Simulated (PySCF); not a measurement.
A molecule has these computed properties:

```
Item                                                                                                 Value
----------------------------------------------------------------------------------------------  ----------
dipole moment (PBE/def2-TZVP, PySCF; gas phase, geometry B3LYP-D3(BJ)/def2-SVP)                     1.77 D
orbital gap (ωB97X/def2-TZVP, PySCF; gas phase, geometry B3LYP-D3(BJ)/def2-SVP)                   10.77 eV
highest occupied level (ωB97X/def2-TZVP, PySCF; gas phase, geometry B3LYP-D3(BJ)/def2-SVP)       -12.21 eV
mean static polarisability (ωB97X/def2-TZVP, PySCF; gas phase, geometry B3LYP-D3(BJ)/def2-SVP)  65.0 bohr³
dipole moment (ωB97X/def2-TZVP, PySCF; gas phase, geometry B3LYP-D3(BJ)/def2-SVP)                   1.84 D
highest occupied level (PBE/def2-TZVP, PySCF; gas phase, geometry B3LYP-D3(BJ)/def2-SVP)          -8.13 eV
orbital gap (PBE/def2-TZVP, PySCF; gas phase, geometry B3LYP-D3(BJ)/def2-SVP)                      4.03 eV
mean static polarisability (PBE/def2-TZVP, PySCF; gas phase, geometry B3LYP-D3(BJ)/def2-SVP)    68.1 bohr³
```

**Question.** Which substance is it?
A. HBrOS2W (SMILES [O]=[W](=[S])([SH])[Br])
B. H3BrN2SW (SMILES [NH]=[W](=[NH])([SH])[Br])
C. C2H7ClS2Si (SMILES CS[SiH](Cl)SC)
D. Cl2O2W (SMILES [O]=[W](=[O])([Cl])[Cl])

**Answer.** D, Cl2O2W (SMILES [O]=[W](=[O])([Cl])[Cl]). The others differ: C2H7ClS2Si (SMILES CS[SiH](Cl)SC) has highest occupied level -6.00 eV (PBE/def2-TZVP, PySCF; gas phase, geometry PBE-D3(BJ)/def2-SVP) and orbital gap 4.79 eV (PBE/def2-TZVP, PySCF; gas phase, geometry PBE-D3(BJ)/def2-SVP); H3BrN2SW (SMILES [NH]=[W](=[NH])([SH])[Br]) has highest occupied level -6.49 eV (PBE/def2-TZVP, PySCF; gas phase, geometry r2SCAN-D4/def2-SVP) and orbital gap 3.54 eV (PBE/def2-TZVP, PySCF; gas phase, geometry r2SCAN-D4/def2-SVP); HBrOS2W (SMILES [O]=[W](=[S])([SH])[Br]) has orbital gap 2.86 eV (PBE/def2-TZVP, PySCF) and highest occupied level -6.87 eV (PBE/def2-TZVP, PySCF).
